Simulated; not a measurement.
SrTe:
```
SrTe
1.0
    0.00000     3.35931     3.35931
    3.35931     0.00000     3.35931
    3.35931     3.35931     0.00000
Sr Te
1 1
Direct
  0.00000   0.00000   0.00000
  0.50000   0.50000   0.50000
```

Relaxed with PBE. Special points in fractions of this cell's reciprocal vectors: Γ (0.000, 0.000, 0.000); X (0.500, 0.000, 0.500); U (0.625, 0.250, 0.625); K (0.375, 0.375, 0.750); L (0.500, 0.500, 0.500); W (0.500, 0.250, 0.750).

Task: List the band energies nearest the valence-band maximum at these points for plane-wave PAW PBE.

Result: In eV from the valence-band maximum; about four levels below and three above (degenerate sets whole), none deeper than 8.9 eV; points with the same levels are listed once.

```csv
k,below,above
Γ,0.00 0.00 0.00,2.75 3.32 3.32 3.32
X,-1.92 -0.72 -0.72,1.78 3.83 4.82
U,-1.73 -1.69 -0.92,2.84 4.86 5.49
L,-2.74 -1.05 -1.05,3.85 5.14 5.32 5.32
W,-1.52 -1.52 -1.46,3.94 3.94 4.43
```

Space group Fm-3m (rock salt). The cell was relaxed with PBE under the symmetry of its start. Spin–orbit coupling is left out wherever it is not named.

Potentials: the later of the program's two PAW sets.
